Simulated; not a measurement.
Computed properties of Ga2O3

Ga2O3:
```
Ga2O3
1.0
    1.48949     0.85996     6.90393
   -1.48949     0.85996     6.90393
    0.00000    -1.71991     6.90393
Ga O
2 3
Cartesian
  0.00000   0.00000   8.29750
  0.00000   0.00000  12.41429
  0.00000   0.00000   0.00000
  0.00000   0.00000   4.78906
  0.00000   0.00000  15.92274
```

Space group R-3m (No. 166); conventional cell a = b = 2.9790 Å, c = 20.7118 Å, α = β = 90.00°, γ = 120.00°.

Method: plane-wave PAW r²SCAN+D4. Geometry: relaxed at this level of theory. Other levels are named where they apply.

### Cell and energy

```json
{
  "volume_per_atom": "10.61 Å³",
  "density": "5.87 g/cm³"
}
```

### Electronic structure

```json
{
  "band_gap": "3.23 eV (direct)",
  "valence_band_maximum": "at Γ",
  "conduction_band_minimum": "at Γ",
  "electron_effective_mass": "0.28, 0.28, 0.37 mₑ (principal values)",
  "Electron effective mass with spin–orbit coupling": "0.28, 0.28, 0.37 mₑ (principal values)",
  "Weight of the conduction-edge state by species (Voronoi cells)": "O 58 %, Ga 42 %",
  "hole_effective_mass": "0.35 along z (mₑ)",
  "Hole effective mass with spin–orbit coupling": "0.35 along z (mₑ)",
  "Weight of the valence-edge state by species (Voronoi cells)": "O 96 %, Ga 4 %",
  "HSE06 gap on the r²SCAN+D4 cell": "4.29 eV",
  "Gap with spin–orbit coupling": "3.23 eV"
}
```

### Mechanics

```json
{
  "Elastic constants (relaxed ions, GPa)": "C11 = 245, C12 = 272, C13 = 17.2, C14 = 2.4, C33 = 57.1, C44 = 9.6",
  "mechanical_stability": "unstable (C has a negative eigenvalue)"
}
```

### Charges

```json
{
 "bader_charges": "Ga +1.97, O -1.39 to -1.28 e"
}
```

The cell is a constructed one: a structure type filled with these elements; neither database checked (COD, Materials Project) lists it. It is not the phase usual at ambient conditions (space group No. 12, 167). The r²SCAN+D4 relaxation kept the symmetry of its start. Scalar-relativistic: spin–orbit coupling is off unless named, which matters more the heavier the elements.

Potentials: the earlier of the program's two PAW sets. The files were generated under PBE; for other functionals the program regenerates the frozen cores, and for LDA and PBEsol the local potential too.
